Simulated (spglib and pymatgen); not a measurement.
```cif
data_Cd2Ga4Te8
_chemical_formula_sum 'Cd2 Ga4 Te8'
_space_group_name_H-M_alt 'I-4'
_space_group_IT_number 82
_space_group_name_Hall 'I -4'
_cell_length_a 6.21851
_cell_length_b 6.21851
_cell_length_c 11.91058
_cell_angle_alpha 90.000
_cell_angle_beta 90.000
_cell_angle_gamma 90.000
loop_
_atom_site_label
_atom_site_type_symbol
_atom_site_symmetry_multiplicity
_atom_site_Wyckoff_symbol
_atom_site_fract_x
_atom_site_fract_y
_atom_site_fract_z
_atom_site_occupancy
Cd1 Cd 2 a 0.00000 0.00000 0.00000 1
Ga1 Ga 2 d 0.50000 0.00000 0.25000 1
Ga2 Ga 2 b 0.00000 0.00000 0.50000 1
Te1 Te 8 g 0.25519 0.27325 0.13722 1
```

**Question.** List the strongest reflections for Mo Kα radiation (λ = 0.71073 Å).

**Answer.** Simulated powder pattern, Mo Kα, λ = 0.71073 Å (kinematic, ideal powder, no thermal factors, no anomalous dispersion; the 30 strongest lines at most, above 1 %, up to 2θ = 45°):

```
2θ (°)  I/Imax (%)                hkl
------  ----------  -----------------
9.27           3.8              (110)
11.53          100              (112)
12.19          4.1              (103)
13.13          5.8              (200)
14.82          6.4              (202)
15.08          6.6        (211)+(121)
16.57          4.6              (114)
18.60           26              (220)
19.02           48              (204)
21.94           35        (132)+(312)
22.65           16        (116)+(125)
25.01          3.1        (134)+(314)
26.43          9.0              (400)
27.62          3.4              (008)
27.91          3.2              (226)
28.92          7.0              (332)
29.19          4.0        (118)+(413)
29.47           14        (316)+(136)
32.77           17        (244)+(424)
33.51          7.0              (228)
34.61          7.4        (512)+(152)
34.84          4.1        (318)+(138)
35.08          3.3              (336)
38.60          4.1              (408)
39.57          4.4        (352)+(532)
40.00          4.2        (156)+(516)
40.83          3.1  (1 3 10)+(3 1 10)
42.38          3.1        (260)+(620)
42.58          3.0              (604)
44.45          3.1        (536)+(356)
```

Structure: Materials Project mp-13949, relaxed with DFT. By spglib and pymatgen, symprec 0.01 Å.
